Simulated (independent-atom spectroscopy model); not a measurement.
Simulated ion backscattering from a thin film (Rutherford cross sections with L'Ecuyer screening, mean atomic weights, no energy loss or resonances); ideal resolution, and atoms about as light as the ion give no peak. Conditions: 1 MeV ⁴He ions, scattering angle 160°.

**Question.** Which composition gives this spectrum?

```
energy (keV)  relative intensity
         821                30.0
         890                22.3
         928               100.0
```

In this model the signal per atom, relative to the largest, is 0.171 for the peak at 821, 0.446 for the peak at 890, 1.00 for the peak at 928.

A. Cs₂Bi₄Se₇
B. CsBiSe₂
C. Cs₃BiSe₃
D. CsBi₄Se₇

**Answer.** A. Assignments: 821 Se, 890 Cs, 928 Bi. Intensity over signal per atom gives Se 30.0/0.171 ≈ 180, Cs 22.3/0.446 ≈ 50, Bi 100.0/1.00 ≈ 100, in the ratio 7 : 2 : 4.
